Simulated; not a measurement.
According to r²SCAN+D4 (plane waves, PAW), Eu in the bcc (W type) structure (Im-3m) relaxes to a = 4.426 Å.

Electronic character: metallic (no gap). The magnetic state found is ferromagnetic.

Its a lies over 2 % below tabulated measurements. The total moment of 7.85 μB per atom fits a half-filled 4f shell (divalent Eu, the metal's usual valence) plus polarised conduction electrons, so a change of valence doesn't explain the short a.

The cell was relaxed with r²SCAN+D4 under the symmetry of its start. Magnetic state: ferromagnetic, chosen from 3 collinear starts compared on coarse meshes (ties went to the first, and starts can fall back to one state), not a proven ground state. Textbook magnetic order: helical. The 4f shell is in the valence, and the state reached may lie above the lowest one. Other orbital occupations within this spin state were not tried. No Hubbard U is applied. The pairwise dispersion correction was not fitted to metals. Scalar-relativistic: spin–orbit coupling is off unless named, which matters more the heavier the elements.

Potentials: the later of the program's two PAW sets.
